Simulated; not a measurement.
Input:

Input:
```yaml
crystal:
  lattice:
    - [4.7628566468, 0.0, 0.0]
    - [-2.3814283234, 4.1247548507, 0.0]
    - [0.0, 0.0, 6.5541031903]
  atoms:
    - { symbol: Ta, position: [0.0, 0.5, 0.3333333333] }
    - { symbol: Ta, position: [0.5, 0.0, 0.0] }
    - { symbol: Ta, position: [0.5, 0.5, 0.6666666667] }
    - { symbol: Si, position: [0.8409048817, 0.6818097634, 0.0] }
    - { symbol: Si, position: [0.1590951183, 0.8409048817, 0.6666666667] }
    - { symbol: Si, position: [0.3181902366, 0.1590951183, 0.3333333333] }
    - { symbol: Si, position: [0.1590951183, 0.3181902366, 0.0] }
    - { symbol: Si, position: [0.8409048817, 0.1590951183, 0.6666666667] }
    - { symbol: Si, position: [0.6818097634, 0.8409048817, 0.3333333333] }
kpoints:
  mp_grid: { grid: [10, 10, 6] }
  band_path:
    path:
      - [[0.0, 0.0, 0.0], [0.5, 0.0, 0.0], [0.3333333333, 0.3333333333, 0.0], [0.0, 0.0, 0.0], [0.0, 0.0, 0.5], [0.5, 0.0, 0.5], [0.3333333333, 0.3333333333, 0.5], [0.0, 0.0, 0.5]]  # Γ-M-K-Γ-A-L-H-A
      - [[0.5, 0.0, 0.5], [0.5, 0.0, 0.0]]  # L-M
      - [[0.3333333333, 0.3333333333, 0.5], [0.3333333333, 0.3333333333, 0.0]]  # H-K
    npoints: 12
basis: { xc_grid: 2 }
hamiltonian:
  xc: pbesol
  pseudopotentials: { paw: { folder: ./paw }, kind: paw }
scf:
  n_extra_bands: 18
  convergence: { dr2_threshold: 0.0000000001 }
  occupations: { method: gaussian, width: 0.05 }
checkpoint: { write: metal.run }
output:
  forces: true
  stress: true
  eigenvalues: true
  cutoff_correction: 700 eV
  dos:
    e_range: [-15.0, 12.0]
    de: 0.05
    nscf_kmesh: { grid: [15, 15, 10] }
    projected: { site_lists: { cell: [Si, Ta] } }
```

Output (shortened):

```
Pseudopotential: Ta, paw, valence charge 13
Pseudopotential: Si, paw, valence charge 4
Functional definition: PBEsol
Crystal: 9 atoms, lattice volume = 128.759 Å³
Basis set: ecut = 420 eV, 2523 PW (Γ), exchange–correlation on 64×64×90 points (8 copies of the dense FFT grid, shifted against one another)
Bands: 50, of which v1, the nominal top of the filled ones, is band 32 counted from 1 (31 counted from 0)
Symmetry: 12 space group operations
Space group: P6422 (ITA 181), of the structure as read, at distance tolerance 5.0e-5 Å
k-points: 56 of 600 (time reversal used)
SCF iter   1: F=—  HF=-33157.034074 eV  |F-HF|=—  |Δ(HF+E_count)|=         —  Δρ=3.64e-2  dr2=1.80e0  ethr=3.10e-3  ⟨swp⟩=6.2  Hψ=13132  notcnv=0  defer=230
preconditioner: auto → Kerker (q_TF=auto, 2.422 Å⁻¹)
SCF iter   2: F=—  HF=-33156.665273 eV  |F-HF|=—  |Δ(HF+E_count)|=   3.69e-1  Δρ=2.28e-2  dr2=7.16e-1  ethr=2.86e-3  ⟨swp⟩=1.8  Hψ=3390  notcnv=0  defer=364
SCF iter   3: F=—  HF=-33156.416653 eV  |F-HF|=—  |Δ(HF+E_count)|=   2.49e-1  Δρ=1.35e-3  dr2=1.71e-3  ethr=1.14e-3  ⟨swp⟩=2.0  Hψ=3590  notcnv=0  defer=662
SCF iter   4: F=—  HF=-33156.416247 eV  |F-HF|=—  |Δ(HF+E_count)|=   4.06e-4  Δρ=2.59e-4  dr2=8.53e-5  ethr=2.72e-6  ⟨swp⟩=2.2  Hψ=3355  notcnv=0  defer=668
SCF iter   5: F=—  HF=-33156.416219 eV  |F-HF|=—  |Δ(HF+E_count)|=   2.85e-5  Δρ=5.45e-5  dr2=3.69e-6  ethr=1.35e-7  ⟨swp⟩=2.3  Hψ=2962  notcnv=0  defer=668
SCF iter   6: F=—  HF=-33156.416217 eV  |F-HF|=—  |Δ(HF+E_count)|=   1.68e-6  Δρ=6.32e-6  dr2=5.70e-8  ethr=5.85e-9  ⟨swp⟩=2.3  Hψ=3907  notcnv=0  defer=668
SCF iter   7: F=—  HF=-33156.416217 eV  |F-HF|=—  |Δ(HF+E_count)|=   1.42e-8  Δρ=8.76e-7  dr2=1.29e-9  ethr=9.04e-11  ⟨swp⟩=2.0  Hψ=3097  notcnv=0  defer=668
SCF iter   8: F=-33156.416217 eV  HF=-33156.416217 eV  |F-HF|=2.18e-11  |Δ(HF+E_count)|=  3.27e-10  Δρ=1.31e-7  dr2=1.84e-11  ethr=1.00e-12  ⟨swp⟩=11.7  Hψ=15619  notcnv=0
SCF 1 converged in 8 iterations: F = -33156.416217 eV  dr2 = 1.84e-11
NSCF: frozen V_eff on 111 k-points
NSCF: frozen V_eff on 162 k-points
SCF converged after 8 iterations
Free energy (F): -33156.416217 eV
Harris-Foulkes:  -33156.416217 eV  (|F-HF|=2.18e-11)
Internal energy: -33156.413090 eV  (E = F + TS)
E sigma→0 (E₀):  -33156.414653 eV
Entropy (-TS):   -0.003127 eV (-0.347 meV/atom)
Estimated correction to a cutoff of 700 eV: -0.005933 eV
Fermi energy:    15.228314 eV
--- Per-component energies (eV) ---
  E_band       = -253.485642
  E_kinetic    = 1447.642092
  E_local      = -2308.793126  (includes V_loc(G=0)·N_el)
  E_nonlocal   = 107.146760
  E_hartree    = 915.207670
  E_xc         = -1305.542869
  E_vxc        = -1005.176331  (∫ρ·V_xc dr)
  E_paw        = -27530.393404  (= ΣΔE_a)
  E_vpaw       = -324.720765  (= ΣTr[D̂ρ^β])
  E_aug_tail   = 0.000513  (compensation charges beyond the density's cutoff)
  E_ewald      = -4482.511230
  E_core_change = 0.830503  (= ΣΔE_core)
  E_smearing   = -0.003127  (= −TS)
  E_closure    = 0.000000  (closes the sum)
  Σ components = -33156.416217   (vs F -33156.416217, Δ=0.00e0)
  [band-id]    e_kinetic+e_local+e_nonlocal+2·e_hartree+e_vxc+e_vpaw+e_augmentation_tail = -253.485516   (vs E_band -253.485642, Δ=1.26e-4)
--- Forces (eV/Å), atoms counted from 1 ---
  atom   1  Ta     0.00000000     0.00000000     0.00000000
  atom   2  Ta     0.00000000     0.00000000     0.00000000
  atom   3  Ta     0.00000000     0.00000000     0.00000000
  atom   4  Si     0.00000000     0.00012572     0.00000000
  atom   5  Si    -0.00010888     0.00006286     0.00000000
  atom   6  Si    -0.00010888    -0.00006286     0.00000000
  atom   7  Si     0.00000000    -0.00012572     0.00000000
  atom   8  Si     0.00010888    -0.00006286     0.00000000
  atom   9  Si     0.00010888     0.00006286     0.00000000
  max |Σ_I F_I| component: 3.09e-17 eV/Å
--- Stress (GPa, compression-positive) ---
       -0.002513       0.000000       0.000000
        0.000000      -0.002513       0.000000
        0.000000       0.000000      -0.001346
  P = ⅓ Tr σ = -0.0021 GPa (-0.021 kbar)
--- Band table (eV; the first three rows and the last of 56) ---
  k-point 0: bands = ["-52.3466", "-52.3304", "-52.3304", "-19.0334", "-19.0334", "-19.0330", "-18.9617", "-18.9617", "-18.8621", "-18.8579", "-18.8530", "-18.8530", "1.7607", "5.1034", "5.1034", "8.5961", "9.2920", "9.2920", "9.3176", "9.3176", "10.4109", …
  k-point 1: bands = ["-52.3460", "-52.3339", "-52.3275", "-19.0608", "-19.0281", "-18.9987", "-18.9652", "-18.9632", "-18.8696", "-18.8686", "-18.8599", "-18.8354", "1.8709", "4.2244", "5.9756", "8.6889", "9.0167", "9.2144", "9.6175", "9.6867", "10.3862", …
  k-point 2: bands = ["-52.3441", "-52.3377", "-52.3256", "-19.0783", "-19.0142", "-18.9749", "-18.9688", "-18.9602", "-18.8908", "-18.8748", "-18.8653", "-18.8224", "2.1959", "3.4094", "6.7606", "8.8358", "8.9544", "9.3213", "9.3358", "9.9282", "10.3092", …
  k-point 55: bands = ["-52.3411", "-52.3341", "-52.3320", "-19.0779", "-19.0510", "-19.0498", "-18.9473", "-18.9320", "-18.8862", "-18.8523", "-18.8512", "-18.8304", "4.6167", "4.6532", "5.3386", "6.1521", "6.2752", "7.3466", "9.9158", "9.9803", "10.5855", …
```

Cost: roughly 70 core-seconds on shared cores.

Space group P6_422. The first step of the workflow began from a Materials Project structure, measured or hypothetical; the Crystallography Open Database files this formula in space group No. 181, but the cells were not matched. Its standing as an ambient phase is unchecked. The cell was relaxed with PBEsol under the symmetry of its start; of distortions, only those at the zone centre were tested. No spin polarisation was allowed. Scalar-relativistic: spin–orbit coupling is off unless named, which matters more the heavier the elements.

Potentials: the earlier of the program's two PAW sets. The files were generated under PBE; for other functionals the program regenerates the frozen cores, and for LDA and PBEsol the local potential too.

The program is a plane-wave DFT code.
